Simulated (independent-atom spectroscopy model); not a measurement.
Microprobe k-ratios of RbScF₄

Material: RbScF₄, density 3.224 g/cm³ (from a DFT-relaxed cell). k-ratios are calculated against notional pure-element standards by Monte Carlo with 8000 tracks; absorption is included, secondary fluorescence is not, and H to Be give no line. Absorption of lines under 1 keV comes from tables that are poor there, so their k-ratios are uncertain by tens of per cent; lines near an edge of the matrix are ill-defined too.

Input settings:

```yaml
task: "epma"
elements: ["Rb", "Sc", "F"]
counts: [1, 1, 4]
density: 3.224   # g/cm^3
beam_energy: 10.0   # keV
take_off_angle: 40   # deg
```

Beam 10 keV at normal incidence, take-off angle 40°.

```
 line  mass share (%)  k-ratio  k / mass fraction  escaping fraction  mean depth (nm)
Rb Lα            41.4    0.347               0.84               0.85              270
Sc Kα            21.8    0.212               0.97               0.97              210
 F Kα            36.8    0.222               0.60               0.46              300
```

Run: 0.40 s of CPU time on 1 thread of Intel(R) Xeon(R) Processor @ 2.60GHz (shared host), peak memory 0.87 GiB. The time includes the standards where they had not yet been cached.
